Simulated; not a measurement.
**A decomposition energy, worked out: TaTlF4**

The calculation used DFT PBE, scalar-relativistic, plane waves, PAW. All cells share a 420 eV cutoff and Γ-centred k meshes spaced at most about 0.3 Å⁻¹ (about 0.25 or finer for metals, 2π included). Spin is collinear in cells that carry moments; the others ran without spin or lost their moments.

The zero of energy is the elements' standard structures at the same level (F₂ as a molecule); no fitted shifts are applied.

All energies are static (0 K, no zero-point motion). No dispersion correction is applied, so the spacing and binding between layers, chains or molecules are poorly described (TaTlF4 P4/mmm, TaF5 C2/m). Spin–orbit coupling, which can matter for Ta and Tl, is left out. The magnetic state reached may not be the lowest.

A trial structure of TaTlF4 (reached from: Tl between sheets of the YF4 type, stage 1; relaxed: space group P4/mmm (No. 123), a = 3.581 Å, c = 8.342 Å) has a formation energy of -2.283 eV/atom. At its composition the lowest mixture among the elements and 5 reference phases computed alike (others may be missing) consists of these:

```csv
phase,source,ΔE_f (eV/atom)
Ta (solid),element,-0.001
Tl (solid),element,-0.006
TaF5 (C2/m),Materials Project,-3.235
```

The lowest database cells of Ta (-0.001) and Tl (-0.006) lie slightly below the reference, hence the non-zero entries.

**Question.** Write the balanced decomposition and find its energy per atom, per formula unit and per mole of formula units.

**Answer.** Balancing Ta, Tl and F gives 5 TaTlF4 → Ta + 5 Tl + 4 TaF5. The left side holds 30 atoms, and the products take 1/30 (Ta), 5/30 (Tl) and 24/30 (TaF5) of them. The mixture therefore lies at 1/30 × (-0.001) + 5/30 × (-0.006) + 24/30 × (-3.235) = -2.589 eV/atom. The reaction energy is -2.589 − (-2.283) = -0.306 eV/atom. Times 6 atoms that is -1.836 eV per TaTlF4, and times 96.485 it is -177 kJ per mole of TaTlF4. Decomposition is downhill, so the trial structure is unstable against this mixture.
